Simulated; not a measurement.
Values for one crystal, relaxed and computed with plane-wave PAW r²SCAN; other levels are named.

| Item | Value |
|---|---|
| Volume per atom | 13.03 Å³ |
| Electronic character | metallic (no gap) |
| Formation energy from the elements (no fitted shifts) | -0.35 eV/atom |
| Highest zone-centre frequency | 331 cm⁻¹ |
| Pressure derivative B′ | 4.9 |
| Zone-centre stability | no imaginary mode at Γ |
| Density of states at the Fermi level | 0.27 states/eV per atom (mean over ±0.08 eV) |

Q: Which of these materials gives this?
A. NaCl3, A15 (Cr3Si type)
B. TiSi2, Cmcm (Ti on 4c, Si on 4c, Si on 4c)
C. Si2Ni, fluorite or antifluorite type
D. MnSi, P2_13 (Mn on 4a, Si on 4a)

A: C, Si2Ni, fluorite or antifluorite type

Space group Fm-3m (fluorite or antifluorite type). The cell was relaxed with r²SCAN under the symmetry of its start. No spin polarisation was allowed. As this level gives no gap, phonon frequencies hold no LO–TO term and depend on the k-mesh and smearing (Fermi–Dirac, 0.1 eV here). The references are the lowest solids computed at this level, not always the standard phases.

Potentials: the earlier of the program's two PAW sets. The files were generated under PBE; for other functionals the program regenerates the frozen cores, and for LDA and PBEsol the local potential too.
